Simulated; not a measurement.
Input:

Input:
```yaml
crystal:
  lattice:
    - [11.7781977762, 0.0, 0.0]
    - [-5.8890988881, 10.200218485, 0.0]
    - [0.0, 0.0, 5.9291566291]
  atoms:
    - { symbol: Ba, position: [0.6646769938, 0.0, 0.290705318] }
    - { symbol: Ba, position: [0.6646769938, 0.6646769938, 0.790705318] }
    - { symbol: Ba, position: [0.0, 0.6646769938, 0.290705318] }
    - { symbol: Ba, position: [0.3353230062, 0.0, 0.790705318] }
    - { symbol: Ba, position: [0.3353230062, 0.3353230062, 0.290705318] }
    - { symbol: Ba, position: [0.0, 0.3353230062, 0.790705318] }
    - { symbol: Ti, position: [0.3333333333, 0.6666666667, 0.6347687397] }
    - { symbol: Ti, position: [0.6666666667, 0.3333333333, 0.1347687397] }
    - { symbol: Ti, position: [0.6666666667, 0.3333333333, 0.6347687397] }
    - { symbol: Ti, position: [0.3333333333, 0.6666666667, 0.1347687397] }
    - { symbol: Ti, position: [0.0, 0.0, 0.9222322029] }
    - { symbol: Ti, position: [0.0, 0.0, 0.4222322029] }
    - { symbol: S, position: [0.0, 0.835012163, 0.7051824635] }
    - { symbol: S, position: [0.164987837, 0.0, 0.2051824635] }
    - { symbol: S, position: [0.164987837, 0.164987837, 0.7051824635] }
    - { symbol: S, position: [0.0, 0.164987837, 0.2051824635] }
    - { symbol: S, position: [0.835012163, 0.0, 0.7051824635] }
    - { symbol: S, position: [0.835012163, 0.835012163, 0.2051824635] }
    - { symbol: S, position: [0.1699767989, 0.6706567743, 0.8497661622] }
    - { symbol: S, position: [0.4993200247, 0.1699767989, 0.3497661622] }
    - { symbol: S, position: [0.3293432257, 0.4993200247, 0.8497661622] }
    - { symbol: S, position: [0.8300232011, 0.3293432257, 0.3497661622] }
    - { symbol: S, position: [0.5006799753, 0.8300232011, 0.8497661622] }
    - { symbol: S, position: [0.6706567743, 0.5006799753, 0.3497661622] }
    - { symbol: S, position: [0.6706567743, 0.1699767989, 0.8497661622] }
    - { symbol: S, position: [0.1699767989, 0.4993200247, 0.3497661622] }
    - { symbol: S, position: [0.4993200247, 0.3293432257, 0.8497661622] }
    - { symbol: S, position: [0.3293432257, 0.8300232011, 0.3497661622] }
    - { symbol: S, position: [0.8300232011, 0.5006799753, 0.8497661622] }
    - { symbol: S, position: [0.5006799753, 0.6706567743, 0.3497661622] }
kpoints:
  mp_grid: { grid: [3, 3, 5] }
  band_path:
    path:
      - [[0.0, 0.0, 0.0], [0.5, 0.0, 0.0], [0.3333333333, 0.3333333333, 0.0], [0.0, 0.0, 0.0], [0.0, 0.0, 0.5], [0.5, 0.0, 0.5], [0.3333333333, 0.3333333333, 0.5], [0.0, 0.0, 0.5]]  # Γ-M-K-Γ-A-L-H-A
      - [[0.5, 0.0, 0.5], [0.5, 0.0, 0.0]]  # L-M
      - [[0.3333333333, 0.3333333333, 0.5], [0.3333333333, 0.3333333333, 0.0]]  # H-K
      - [VBM, CBM]
    npoints: 7
basis: { xc_grid: 2 }
hamiltonian:
  xc: pbe
  pseudopotentials: { kind: paw }
scf:
  n_extra_bands: 40
  convergence: { dr2_threshold: 0.0000000001 }
  occupations: { method: fixed }
checkpoint: { write: static.run }
output:
  forces: true
  stress: true
  eigenvalues: true
  cutoff_correction: 700 eV
  dos:
    e_range: [-15.0, 12.0]
    de: 0.05
    nscf_kmesh: { grid: [4, 4, 7] }
    projected: { site_lists: { cell: [Ba, S, Ti] } }
```

Output (shortened):

```
Pseudopotential: Ba, paw, valence charge 10
Pseudopotential: Ti, paw, valence charge 12
Pseudopotential: S, paw, valence charge 6
Functional definition: PBE
Crystal: 30 atoms, lattice volume = 712.330 Å³
Basis set: ecut = 420 eV, 13843 PW (Γ), exchange–correlation on 160×160×80 points (8 copies of the dense FFT grid, shifted against one another)
Bands: 160, of which v1, the nominal top of the filled ones, is band 120 counted from 1 (119 counted from 0)
Symmetry: 12 space group operations
Space group: P63cm (ITA 185), of the structure as read, at distance tolerance 8.9e-5 Å
k-points: 9 of 45 (time reversal used)
SCF iter   1: F=—  HF=-66983.278058 eV  |F-HF|=—  |Δ(HF+E_count)|=         —  Δρ=2.83e-3  dr2=4.37e-2  ethr=1.77e-3  ⟨swp⟩=4.9  Hψ=5199  notcnv=0  defer=312
preconditioner: auto → Resta (q_TF=auto, 2.276 Å⁻¹)
SCF iter   2: F=—  HF=-66983.268108 eV  |F-HF|=—  |Δ(HF+E_count)|=   9.95e-3  Δρ=1.57e-3  dr2=1.63e-2  ethr=1.82e-5  ⟨swp⟩=2.1  Hψ=1889  notcnv=0  defer=341
SCF iter   3: F=—  HF=-66983.268455 eV  |F-HF|=—  |Δ(HF+E_count)|=   3.47e-4  Δρ=1.26e-3  dr2=2.22e-2  ethr=6.81e-6  ⟨swp⟩=3.0  Hψ=2170  notcnv=0  defer=341
SCF iter   4: F=—  HF=-66983.266163 eV  |F-HF|=—  |Δ(HF+E_count)|=   2.29e-3  Δρ=1.86e-4  dr2=2.59e-4  ethr=6.81e-6  ⟨swp⟩=2.9  Hψ=1641  notcnv=0  defer=341
SCF iter   5: F=—  HF=-66983.266230 eV  |F-HF|=—  |Δ(HF+E_count)|=   6.71e-5  Δρ=6.95e-5  dr2=5.22e-5  ethr=1.08e-7  ⟨swp⟩=2.2  Hψ=2101  notcnv=0  defer=331
SCF iter   6: F=—  HF=-66983.266539 eV  |F-HF|=—  |Δ(HF+E_count)|=   3.08e-4  Δρ=9.11e-5  dr2=1.23e-4  ethr=2.17e-8  ⟨swp⟩=2.0  Hψ=2196  notcnv=0  defer=291
SCF iter   7: F=—  HF=-66983.266540 eV  |F-HF|=—  |Δ(HF+E_count)|=   1.46e-6  Δρ=2.07e-5  dr2=5.24e-6  ethr=2.17e-8  ⟨swp⟩=2.0  Hψ=2186  notcnv=0  defer=294
SCF iter   8: F=—  HF=-66983.266703 eV  |F-HF|=—  |Δ(HF+E_count)|=   1.62e-4  Δρ=3.27e-6  dr2=1.03e-7  ethr=2.18e-9  ⟨swp⟩=2.3  Hψ=2377  notcnv=0  defer=294
SCF iter  11: F=-66983.266703 eV  HF=-66983.266703 eV  |F-HF|=5.82e-11  |Δ(HF+E_count)|=  3.78e-10  Δρ=6.37e-8  dr2=5.20e-11  ethr=1.00e-12  ⟨swp⟩=14.7  Hψ=9388  notcnv=0
SCF 1 converged in 11 iterations: F = -66983.266703 eV  dr2 = 5.20e-11
NSCF: frozen V_eff on 28 k-points
NSCF: frozen V_eff on 28 k-points
NSCF: frozen V_eff on 28 k-points
NSCF: frozen V_eff on 16 k-points
NSCF: frozen V_eff on 5 k-points
NSCF: frozen V_eff on 6 k-points
NSCF: frozen V_eff on 10 k-points
NSCF: frozen V_eff on 3 k-points
NSCF: frozen V_eff on 74 k-points
NSCF: frozen V_eff on 16 k-points
SCF converged after 11 iterations
Free energy (F): -66983.266703 eV
Harris-Foulkes:  -66983.266703 eV  (|F-HF|=5.82e-11)
Internal energy: -66983.266703 eV  (E = F + TS)
E sigma→0 (E₀):  -66983.266703 eV
Estimated correction to a cutoff of 700 eV: -0.015650 eV
Fermi energy:    7.434452 eV
--- Per-component energies (eV) ---
  E_band       = -1532.053550
  E_kinetic    = 4570.222067
  E_local      = -12713.040125  (includes V_loc(G=0)·N_el)
  E_nonlocal   = 885.383171
  E_hartree    = 5089.167173
  E_xc         = -3355.582546
  E_vxc        = -3137.703133  (∫ρ·V_xc dr)
  E_paw        = -48437.118677  (= ΣΔE_a)
  E_vpaw       = -1315.250018  (= ΣTr[D̂ρ^β])
  E_aug_tail   = 0.000704  (compensation charges beyond the density's cutoff)
  E_ewald      = -13022.298470
  E_smearing   =  0.000000  (= −TS)
  E_closure    = 0.000000  (closes the sum)
  Σ components = -66983.266703   (vs F -66983.266703, Δ=0.00e0)
  [band-id]    e_kinetic+e_local+e_nonlocal+2·e_hartree+e_vxc+e_vpaw+e_augmentation_tail = -1532.052987   (vs E_band -1532.053550, Δ=5.63e-4)
--- Forces (eV/Å), atoms counted from 1 ---
  atom   1  Ba    -0.00042578     0.00000000     0.00023708
  atom   2  Ba    -0.00021289    -0.00036873     0.00023708
  atom   3  Ba     0.00021289    -0.00036873     0.00023708
  atom   4  Ba     0.00042578     0.00000000     0.00023708
  atom   5  Ba     0.00021289     0.00036873     0.00023708
  atom   6  Ba    -0.00021289     0.00036873     0.00023708
  atom   7  Ti     0.00000000     0.00000000    -0.00545429
  atom   8  Ti     0.00000000     0.00000000    -0.00545429
  atom   9  Ti     0.00000000     0.00000000    -0.00545429
  atom  10  Ti     0.00000000     0.00000000    -0.00545429
  atom  11  Ti     0.00000000     0.00000000    -0.00506580
  atom  12  Ti     0.00000000     0.00000000    -0.00506580
  atom  13  S     -0.00022241     0.00038523     0.00197016
  atom  14  S     -0.00044483     0.00000000     0.00197016
  atom  15  S     -0.00022241    -0.00038523     0.00197016
  atom  16  S      0.00022241    -0.00038523     0.00197016
  atom  17  S      0.00044483     0.00000000     0.00197016
  atom  18  S      0.00022241     0.00038523     0.00197016
  atom  19  S     -0.00097894    -0.00022266     0.00155833
  atom  20  S     -0.00029664    -0.00095912     0.00155833
  atom  21  S      0.00068230    -0.00073646     0.00155833
  atom  22  S      0.00097894     0.00022266     0.00155833
  atom  23  S      0.00029664     0.00095912     0.00155833
  atom  24  S     -0.00068230     0.00073646     0.00155833
  atom  25  S      0.00029664    -0.00095912     0.00155833
  atom  26  S     -0.00068230    -0.00073646     0.00155833
  atom  27  S     -0.00097894     0.00022266     0.00155833
  atom  28  S     -0.00029664     0.00095912     0.00155833
  atom  29  S      0.00068230     0.00073646     0.00155833
  atom  30  S      0.00097894    -0.00022266     0.00155833
  max |Σ_I F_I| component: 5.39e-6 eV/Å
--- Stress (GPa, compression-positive) ---
        0.000479       0.000000       0.000000
        0.000000       0.000479       0.000000
        0.000000       0.000000      -0.003124
  P = ⅓ Tr σ = -0.0007 GPa (-0.007 kbar)
--- Band table (eV; the first three rows and the last of 9) ---
  k-point 0: bands = ["-49.8071", "-49.8071", "-49.7739", "-49.7739", "-49.7645", "-49.7313", "-26.1844", "-26.1844", "-26.1378", "-26.0668", "-26.0668", "-26.0668", "-26.0668", "-26.0249", "-26.0249", "-26.0238", "-26.0238", "-26.0238", "-26.0238", …
  k-point 1: bands = ["-49.8040", "-49.8040", "-49.7771", "-49.7771", "-49.7613", "-49.7344", "-26.1551", "-26.1551", "-26.1084", "-26.0627", "-26.0627", "-26.0627", "-26.0627", "-26.0279", "-26.0279", "-26.0279", "-26.0279", "-26.0208", "-26.0208", …
  k-point 2: bands = ["-49.7957", "-49.7957", "-49.7854", "-49.7854", "-49.7530", "-49.7428", "-26.0776", "-26.0776", "-26.0520", "-26.0520", "-26.0520", "-26.0520", "-26.0387", "-26.0387", "-26.0387", "-26.0387", "-26.0307", "-26.0101", "-26.0101", …
  k-point 8: bands = ["-49.7957", "-49.7957", "-49.7854", "-49.7854", "-49.7530", "-49.7428", "-26.0776", "-26.0776", "-26.0520", "-26.0520", "-26.0520", "-26.0520", "-26.0387", "-26.0387", "-26.0387", "-26.0387", "-26.0307", "-26.0101", "-26.0101", …
```

Cost: very roughly 27 core-minutes on shared cores.

Space group P6_3cm. The start of the workflow was typed in or built on a structure type; neither database checked (COD, Materials Project) lists it. COD files the formula under space group No. 194, so this cell is another polymorph or a model. Whether it is the stable phase at ambient conditions was not checked. The PBE relaxation kept the symmetry of its start; its stability against distortions is not shown here. The run is not spin-polarised. Spin–orbit coupling is left out wherever it is not named.

Potentials: the later of the program's two PAW sets.

The program is a plane-wave DFT code.
